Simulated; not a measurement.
B:
```
B
1.0
    5.03987     0.00000     0.00000
   -2.51994     4.36466     0.00000
    0.00000     0.00000    26.00000
B
8
Direct
  0.00000   0.33154   0.50000
  0.00000   0.66846   0.50000
  0.33154   0.00000   0.50000
  0.33154   0.33154   0.50000
  0.33333   0.66667   0.50000
  0.66846   0.00000   0.50000
  0.66667   0.33333   0.50000
  0.66846   0.66846   0.50000
```
The layer is periodic in x and y and isolated along z.

Relaxed with r²SCAN+D4.

Tabulate the total density of states from DFT-r²SCAN+D4 with PAW potentials.

States/eV per cell of 8 atoms, means over 0.25 eV bins, energy of the bin centre from the Fermi level.

| E (eV) | total |
|---|---|
| -7.85 | 0.85 |
| -7.60 | 0.86 |
| -7.35 | 1.10 |
| -7.10 | 1.74 |
| -6.85 | 3.97 |
| -6.60 | 1.93 |
| -6.35 | 1.03 |
| -6.10 | 1.08 |
| -5.85 | 1.20 |
| -5.60 | 1.56 |
| -5.35 | 1.20 |
| -5.10 | 1.04 |
| -4.85 | 1.17 |
| -4.60 | 2.77 |
| -4.35 | 3.30 |
| -4.10 | 4.18 |
| -3.85 | 3.16 |
| -3.60 | 1.60 |
| -3.35 | 1.29 |
| -3.10 | 1.09 |
| -2.85 | 1.13 |
| -2.60 | 1.42 |
| -2.35 | 1.36 |
| -2.10 | 1.31 |
| -1.85 | 1.19 |
| -1.60 | 1.10 |
| -1.35 | 1.36 |
| -1.10 | 1.13 |
| -0.85 | 0.73 |
| -0.60 | 0.54 |
| -0.35 | 0.40 |
| -0.10 | 0.54 |
| 0.15 | 1.11 |
| 0.40 | 1.23 |
| 0.65 | 1.73 |
| 0.90 | 1.26 |
| 1.15 | 1.25 |
| 1.40 | 1.25 |
| 1.65 | 1.26 |
| 1.90 | 1.34 |
| 2.15 | 1.43 |
| 2.40 | 1.51 |
| 2.65 | 1.67 |
| 2.90 | 1.85 |
| 3.15 | 2.31 |
| 3.40 | 4.13 |
| 3.65 | 3.39 |
| 3.90 | 4.25 |

Space group P6/mmm (α boron sheet). The layer was typed in or built on a layer type; whether it exists free-standing was not checked. It is flat by the symmetry kept. The r²SCAN+D4 relaxation kept the symmetry of its start. At this level the flat layer is dynamically unstable (imaginary phonons).

Potentials: the later of the program's two PAW sets.
